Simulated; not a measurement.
GdAl₂Si₂ in space group P-3m1 (No. 164; Gd on 1a, Al on 2d, Si on 2d) at seven volumes, DFT-PBE with PAW potentials, shape and atoms relaxed at each. One row is withheld.

| V (Å³/atom) | P (GPa) |
|---|---|
| 18.584 | 8.62 |
| 19.196 | ? |
| 19.809 | 2.46 |
| 20.422 | 0.00 |
| 21.034 | -2.07 |
| 21.647 | -3.83 |
| 22.260 | -5.33 |

Task: Fit the shown pressures and predict the withheld one.

Result: Third-order Birch–Murnaghan: P = (3/2)B₀(x^(7/2) − x^(5/2))[1 + (3/4)(B′ − 4)(x − 1)] with x = (V₀/V)^(2/3). Least squares on the six rows gives V₀ = 20.425 Å³/atom, B₀ = 74.57 GPa, B′ = 4.28. At V = 19.196, x = 1.0422 and P = 5.29 GPa. The run itself gave 5.31 GPa.

The workflow started from an entry of the Crystallography Open Database (COD). Its standing as an ambient phase is unchecked. The PBE relaxation kept the symmetry of its start; its stability against distortions is not shown here. The final state is ferromagnetic, chosen from 4 collinear starts compared on coarse meshes (ties went to the first, and starts can fall back to one state), not a proven ground state. The 4f shell is in the valence, and the state reached may lie above the lowest one. No Hubbard U is applied. Scalar-relativistic: spin–orbit coupling is off unless named, which matters more the heavier the elements.

Potentials: the later of the program's two PAW sets.
